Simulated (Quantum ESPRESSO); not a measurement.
**Quadrupole interaction in BeH2**

```
BeH2
1.0
   -2.05082     4.48026     3.81792
    2.05082    -4.48026     3.81792
    2.05082     4.48026    -3.81792
Be H
6 12
Direct
  0.25000   0.75000   0.50000
  0.75000   0.25000   0.50000
  0.16863   0.62183   0.79046
  0.83137   0.37817   0.20954
  0.33137   0.12183   0.45320
  0.66863   0.87817   0.54680
  0.56318   0.37687   0.63663
  0.43682   0.62313   0.36337
  0.74024   0.92655   0.36337
  0.25976   0.07345   0.63663
  0.93682   0.57345   0.81369
  0.06318   0.42655   0.18631
  0.75976   0.12313   0.18631
  0.24024   0.87687   0.81369
  0.68852   0.22445   0.91297
  0.31148   0.77555   0.08703
  0.81148   0.72445   0.53593
  0.18852   0.27555   0.46407
```
The cell comes from the Materials Project (a computed structure). It is BeH2 in Ibam; whether this form has been observed was not checked. Stability against distortions was not tested.

Computed: field gradients by PBE PAW (JTH datasets; density from pw.x of a modified build of Quantum ESPRESSO, gradients reconstructed from it by a script), 30 Ha, k-mesh 6×6×6 through Γ.

| site | site symmetry | Vzz (a.u.) | η_Q | ∣C_Q∣ (MHz) |
|---|---|---|---|---|
| Be1 (atoms 1, 2) | 222 | under 0.02 | – | under 0.25 (⁹Be) |
| Be2 (atoms 3, 4, 5, 6) | m | under 0.02 | – | under 0.25 (⁹Be) |
| H1 (atoms 7, 8, 9, 10, 11, 12, …) | 1 | 0.134 | 0.41 | 0.090 (²H) |
| H2 (atoms 15, 16, 17, 18) | m | 0.140 | 0.37 | 0.094 (²H) |

Quadrupole moments taken as inputs (sizes, barn, from the tables of PySCF and pymatgen): ⁹Be 0.0529, ²H 0.00286.

Principal values are ordered |Vxx| ≤ |Vyy| ≤ |Vzz|, η = (Vxx − Vyy)/Vzz, and C_Q = eQVzz/h is given by its size. Cores are frozen. Against all-electron runs on small test molecules, this scheme's |Vzz| missed by −3 to +1 % on H.
